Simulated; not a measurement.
Q: Name crystals whose computed values (DFT-LDA with PAW potentials) fall in these windows: B₀ by P(V) fit (GPa) 15 to 20; gap (eV) 4.1 to 5.2.

A: 

```
crystal                                     B₀ by P(V) fit (GPa)  gap (eV)
------------------------------------------  --------------------  --------
WOF4, I4 (W on 2a, O on 2a, F on 8c)                        18.8      4.51
AlCl3, C2/m (Al on 4g, Cl on 4i, Cl on 8j)                  18.4      4.91
H4BrN, P4/nmm (H on 8i, Br on 2c, N on 2a)                  18.4      4.43
RbBr, rock salt                                             18.4      4.16
GeF4, I-43m (Ge on 2a, F on 8c)                             17.1      5.17
```
Others may fit too.

Standing as an ambient phase not checked: WOF4, I4 (W on 2a, O on 2a, F on 8c); AlCl3, C2/m (Al on 4g, Cl on 4i, Cl on 8j); H4BrN, P4/nmm (H on 8i, Br on 2c, N on 2a); GeF4, I-43m (Ge on 2a, F on 8c). Weakly bound layers, chains or molecules computed without a dispersion correction, so cells and soft constants are ill determined: WOF4, I4 (W on 2a, O on 2a, F on 8c); AlCl3, C2/m (Al on 4g, Cl on 4i, Cl on 8j); H4BrN, P4/nmm (H on 8i, Br on 2c, N on 2a); GeF4, I-43m (Ge on 2a, F on 8c). All cells were relaxed under the symmetry of their starts (and spin orders); stability against distortions was not tested throughout. Rows with no word on spin ran without spin polarisation. Spin–orbit coupling is left out wherever it is not named.

Potentials: the later of the program's two PAW sets.
